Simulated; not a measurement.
SrTe:
```xyz
2
Lattice="0.0000 3.3593 3.3593 3.3593 0.0000 3.3593 3.3593 3.3593 0.0000" Properties=species:S:1:pos:R:3 pbc="T T T"
Sr     0.0000     0.0000     0.0000
Te     3.3593     3.3593     3.3593
```

Relaxed with PBE. Special points in fractions of this cell's reciprocal vectors: Γ (0.000, 0.000, 0.000); X (0.500, 0.000, 0.500); U (0.625, 0.250, 0.625); K (0.375, 0.375, 0.750); L (0.500, 0.500, 0.500); W (0.500, 0.250, 0.750).

Task: List the band energies nearest the valence-band maximum at these points for PBE (plane waves, PAW).

Result: In eV from the valence-band maximum; about four levels below and three above (degenerate sets whole), none deeper than 8.9 eV; points with the same levels are listed once.

| k | below | above |
|---|---|---|
| Γ | 0.00 0.00 0.00 | 2.75 3.32 3.32 3.32 |
| X | -1.92 -0.72 -0.72 | 1.78 3.83 4.82 |
| U | -1.73 -1.69 -0.92 | 2.84 4.86 5.49 |
| L | -2.74 -1.05 -1.05 | 3.85 5.14 5.32 5.32 |
| W | -1.52 -1.52 -1.46 | 3.94 3.94 4.43 |

Space group Fm-3m (rock salt). The PBE relaxation kept the symmetry of its start. Spin–orbit coupling is left out wherever it is not named.

Potentials: the later of the program's two PAW sets.
